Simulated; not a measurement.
Consider the following.

MgBeS₂:
```xyz
4
Lattice="3.6822 0.0000 0.0000 -1.8411 3.1888 0.0000 0.0000 0.0000 6.1919" Properties=species:S:1:pos:R:3 pbc="T T T"
Be     0.0000     2.1259     0.0573
S      0.0000     2.1259     2.1331
Mg     1.8411     1.0629     3.1631
S      1.8411     1.0629     5.6062
```

This is the PBEsol-relaxed structure. Cartesian axes are those of the cell as given.

**Question.** All from PBEsol in a plane-wave PAW code, unless another level is named. Give the smallest direct gap on the standard path.

**Answer.** 3.54 eV.

**Question.** What about the hole effective mass, band 1 of 2 at the edge?

**Answer.** 3.1 along x, 4.4 along z (mₑ).

**Question.** Predict the electron effective mass.

**Answer.** 0.36, 0.36, 0.80 mₑ (principal values).

Space group P3m1. The start of the workflow was typed in or built on a structure type; neither database checked (COD, Materials Project) lists it. Its standing as an ambient phase is unchecked. The PBEsol relaxation kept the symmetry of its start; its stability against distortions is not shown here. The volume moved by 19 % from the start of the relaxation.

Potentials: the earlier of the program's two PAW sets. The files were generated under PBE; for other functionals the program regenerates the frozen cores, and for LDA and PBEsol the local potential too.
